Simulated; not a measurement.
Crystals of one structure type (NiAs type), relaxed and computed with plane-wave PAW PBE.

| crystal | a (Å) | V (Å³/atom) | spin order and moments (μB) | ΔH_f (eV/atom) |
|---|---|---|---|---|
| VSi | 2.811 | 13.25 | moments vanished | -0.35 |
| SiGe | 3.675 | 18.39 | not spin-polarised | 0.40 |
| YSi | 3.835 | 25.07 | not spin-polarised | -0.37 |
| ZrSi | ___ | ___ | not spin-polarised | ___ |
| NbSi | 3.189 | 16.55 | not spin-polarised | -0.35 |
| SiRh | 3.535 | 14.86 | not spin-polarised | -0.65 |
| SiSn | 3.870 | 22.89 | not spin-polarised | 0.39 |

Q: Some entries are withheld; supply them.

A: 
- ZrSi, a (Å): 3.740
- ZrSi, V (Å³/atom): 20.68
- ZrSi, ΔH_f (eV/atom): -0.50

Constructed cells (a structure type filled with these elements, in neither database checked): VSi, NiAs type; SiGe, NiAs type; YSi, NiAs type; ZrSi, NiAs type; NbSi, NiAs type; SiRh, NiAs type; SiSn, NiAs type. Began spin-polarised and lost the moments: VSi, NiAs type. All cells were relaxed under the symmetry of their starts (and spin orders); stability against distortions was not tested throughout. Rows with no word on spin ran without spin polarisation. Scalar-relativistic: spin–orbit coupling is off unless named, which matters more the heavier the elements.

Potentials: the later of the program's two PAW sets.

Formation energies count from the lowest solids of the elements computed at the same level, not from gases.
